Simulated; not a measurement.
Ta$_{2}$CF$_{2}$:
```
CELL_PARAMETERS angstrom
      2.99543     0.00000     0.00000
     -1.49772     2.59412     0.00000
      0.00000     0.00000    37.00000
ATOMIC_POSITIONS crystal
  F  0.00000 0.00000 0.42449
  Ta 0.66667 0.33333 0.46350
  C  0.00000 0.00000 0.50000
  Ta 0.33333 0.66667 0.53650
  F  0.00000 0.00000 0.57551
```
Free-standing layer in the xy plane with vacuum along z and no interaction between images.

In-plane strain on the PBE-relaxed layer, atoms relaxed; the unnamed program at the PBE level (PAW). Strained cells keep their symmetry and size, so buckling under compression is not allowed; words on stability below refer to the unstrained layer.

| strain x / y (%) | ΔE (meV/atom) | tension xx (N/m) | tension yy (N/m) | thickness (Å) | work function (eV) |
|---|---|---|---|---|---|
| -4 / -4 | 66.6 | -18.74 | -18.74 | 5.72 | 3.99 |
| -2 / -2 | 15.9 | -8.56 | -8.56 | 5.65 | 3.87 |
| -1 / 0 | 1.4 | -2.97 | -1.05 | 5.60 | 3.82 |
| 0 / 0 | 0.0 | 0.00 | 0.00 | 5.59 | 3.83 |
| 1 / 0 | 1.3 | 2.73 | 1.14 | 5.57 | 3.81 |
| 2 / 2 | [?] | [?] | [?] | [?] | [?] |
| 4 / 4 | [?] | [?] | [?] | [?] | [?] |

Task: Complete the blanks.

Result: 
- 4 / 4, ΔE (meV/atom): 55.0
- 4 / 4, tension xx (N/m): 12.71
- 4 / 4, tension yy (N/m): 12.71
- 4 / 4, thickness (Å): 5.47
- 4 / 4, work function (eV): 3.90
- 2 / 2, ΔE (meV/atom): 14.5
- 2 / 2, tension xx (N/m): 7.18
- 2 / 2, tension yy (N/m): 7.18
- 2 / 2, thickness (Å): 5.53
- 2 / 2, work function (eV): 3.80

Space group P-3m1 (M2XT2 MXene (hcp sites)-type). The layer was typed in or built on a layer type; whether it exists free-standing was not checked. Symmetry was held in the PBE relaxation; its stability against distortions is not shown here. The run is not spin-polarised. Scalar-relativistic: spin–orbit coupling is off unless named, which matters more the heavier the elements.

Potentials: the later of the program's two PAW sets.
